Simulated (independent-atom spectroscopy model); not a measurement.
Data sheet for Li₄H₆Os from an independent-atom model

Density 3.807 g/cm³ (from a DFT-relaxed cell); formula mass 224 g/mol; mass fractions Li 12.4 %, H 2.7 %, Os 84.9 %.

**Electron mean free paths.** Computed with TPP-2M (inelastic) and free-atom Dirac partial waves (elastic, transport); the effective attenuation length for overlayers is L = λ(1 − 0.738 ω) with albedo ω = λ/(λ + λ_tr). The TPP-2M gap parameter is set to 0, which shortens the paths if the solid is an insulator. Both formulas are extrapolated above 2 keV.

TPP-2M valence count per formula unit: 18; free-electron plasmon energy 15.9 eV.

```csv
energy (eV),inelastic λ (nm),elastic (nm),transport (nm),albedo,attenuation length (nm)
100,0.527,0.439,2.28,0.188,0.454
200,0.743,0.721,5.38,0.121,0.676
300,0.955,1.00,6.72,0.124,0.868
479,1.32,1.45,8.14,0.139,1.18
500,1.36,1.49,8.25,0.141,1.22
1290,2.77,2.81,16.9,0.141,2.49
3000,5.47,4.73,43.4,0.112,5.02
8000,12.4,8.66,162,0.071,11.8
```

**X-ray fluorescence.** Simulated primary fluorescence of a thick homogeneous sample (Sherman equation, xraylib cascade cross sections); no secondary enhancement or detector response. Only a fixed set of main lines is modelled (Kα, Kβ; from Sc Lℓ, Lη, Lα, Lβ1-4,6,15, Lγ1-3; from Gd Mα and Mβ, which are rough), and Siegbahn partners within 80 eV are merged at their weighted mean. Lines under 1 keV or 0.3 % are left out.

Conditions: 8.048 keV photons, incidence 60°, take-off 40° from the surface.

```tsv
energy (keV)	assignment	relative intensity	depth (μm)
1.909	Os Mα1,2	100.0	1.6
1.977	Os Mβ	25.3	1.3
```

The depth is the 1/e sampling depth of each line in this geometry.

**Photoelectron survey.** Simulated survey. Each area is atoms × Dirac-Hartree-Slater cross section × dipole angular factor (unpolarised light) × TPP-2M mean free path, with flat transmission and tabulated elemental binding energies, so there are no chemical shifts. The TPP-2M gap parameter is set to 0, which shortens the paths if the solid is an insulator. At this photon energy non-dipole terms are ignored and TPP-2M is extrapolated. Listed are full shells bound by more than 14 eV, with kinetic energy above 150 eV and area above 1 % of the strongest (a doublet is listed only if both partners pass the cuts on binding and kinetic energy, and then whole if its stronger partner passes 1 %); Auger lines and the 2s levels of N, O and F are left out, and shallow levels are bands in real solids.

Conditions: photon energy 5414.7 eV, 45° between source and analyser.

Peaks as binding energy (eV) (assignment, relative intensity): 44.5 (Os 5p3/2, 4.2), 50.7 (Os 4f7/2, 3.8), 53.4 (Os 4f5/2, 3.0), 58.0 (Os 5p1/2, 2.4), 84.0 (Os 5s, 2.3), 278.5 (Os 4d5/2, 24.7), 293.1 (Os 4d3/2, 18.1), 470.7 (Os 4p3/2, 24.9), 549.1 (Os 4p1/2, 13.4), 658.2 (Os 4s, 10.5), 1960.0 (Os 3d5/2, 100.0), 2031.0 (Os 3d3/2, 72.0), 2457.0 (Os 3p3/2, 71.7), 2792.0 (Os 3p1/2, 33.5), 3049.0 (Os 3s, 20.6).

**Core-loss edges.** Calculated core-loss signals from Born partial cross sections, each subshell integrated from its own tabulated edge; fine structure, white lines and giant resonances are missing. Listed are K, p, d and f edges from 35 to 3200 eV; where a pair is split by more than 0.35 of the window only the lower edge is given, and overlap of windows is ignored.

Conditions: 300 keV beam, collection semi-angle 50 mrad, window 100 eV.

| edge (eV) | assignment | relative intensity | cross section (b) |
| --- | --- | --- | --- |
| 44 | Os O2,3 | 40.8 | 103000 |
| 51 | Os N6,7 | 20.8 | 52600 |
| 55 | Li K | 100.0 | 63200 |
| 278 | Os N4,5 | 1.7 | 4260 |
| 471 | Os N3 | 0.47 | 1190 |
| 1960 | Os M5 | 0.14 | 352 |
| 2457 | Os M3 | 0.036 | 91.2 |
